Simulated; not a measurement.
SnS:
```xyz
8
Lattice="11.4114 0.0000 0.0000 0.0000 3.9588 0.0000 0.0000 0.0000 4.5269" Properties=species:S:1:pos:R:3 pbc="T T T"
Sn     7.1045     0.9897     1.6348
Sn     4.3069     2.9691     2.8921
Sn    10.0126     2.9691     3.8982
Sn     1.3988     0.9897     0.6287
S      3.9713     0.9897     0.0808
S      7.4402     2.9691     4.4461
S      1.7344     2.9691     2.3442
S      9.6770     0.9897     2.1827
```

Relaxed with r²SCAN+D4.

### Question
Map the electron localisation function on the plane through (0.623, 0.250, 0.361) spanned by u = [1, 0, 0] and v = [0, 0, 1] in lattice vectors, from r²SCAN+D4 (plane waves, PAW).

### Answer
x is the fraction of u, y of v (the angle between them is 90°; rows are the nearest grid lines); atoms in the plane: Sn at (0.00, 0.00), Sn at (0.50, 0.78), S at (0.73, 0.66), S at (0.23, 0.12).
```
|0012269988999830122222110123331001554100|
|0012258999999611233332111246664201444100|
|0022247899998411343223212578887511344200|
|1232125788885113442002223789999731244321|
|3321112567652014441001225899999961133333|
|2221101233320015541001226998899982012222|
|2111000011100026541001237996479984001222|
|1110000000000026642002238982039985101111|
|1100000000000026654223248981018985100011|
|0000000000000015754433247982028985100000|
|0000000000000014765443247886468874100000|
|0000000011100002676543236888888863000000|
|0000000122210001366642125789988741000000|
|0000002455421000134421013678887520000000|
|1000014677653100011100001467765310000111|
|3210136788875200000000000245543100013443|
|5421257899887410000000000122221000036665|
|4432368888888630000000000001110000257654|
|4432478864688741000000000000000001377544|
|3332479830389851000000000000000001575443|
|1232489810189851000010000000000002665421|
|0022389820389851001111000000000002664200|
|0012379963799840012211100001100002654100|
|0012269988999830122222110123331001554100|
```
Scale: ten equal steps from 0.001 (start of '0') to 0.912 (end of '9'), in the order '0123456789'; x runs from 0.000 to 1.00, y from 0.000 (bottom) to 1.00 (top).

The density is the valence pseudo-density with augmentation charge, so density and ELF within about 1 Å of a nucleus are not all-electron values.

Space group Pnma. The r²SCAN+D4 relaxation kept the symmetry of its start; of distortions, only those at the zone centre were tested. Scalar-relativistic: spin–orbit coupling is off unless named, which matters more the heavier the elements.

Potentials: the later of the program's two PAW sets.
